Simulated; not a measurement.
According to LDA in a plane-wave PAW code, InSb in the wurtzite structure (P6_3mc) relaxes to a = 4.547 Å, c = 7.487 Å. In has 4 nearest neighbours from 2.79 Å (tetrahedral); Sb has 4 nearest neighbours from 2.79 Å (tetrahedral). Against the elements it lies at -0.076 eV/atom, with no fitted shifts.

Electronic character: no gap, with almost no states at the Fermi level (zero-gap or semimetallic).

The bulk modulus is 46.2 GPa. The highest mode at Γ lies at 180 cm⁻¹.

The workflow started from a Materials Project entry (that database holds measured and hypothetical structures alike); the Crystallography Open Database copy checked does not list it. It is not the phase usual at ambient conditions (space group No. 216). The cell was relaxed with LDA under the symmetry of its start; of distortions, only those at the zone centre were tested. As this level gives no gap, phonon frequencies hold no LO–TO term and depend on the k-mesh and smearing (Fermi–Dirac, 0.1 eV here). The references are the lowest solids computed at this level, not always the standard phases. Scalar-relativistic: spin–orbit coupling is off unless named, which matters more the heavier the elements.

Potentials: the later of the program's two PAW sets.
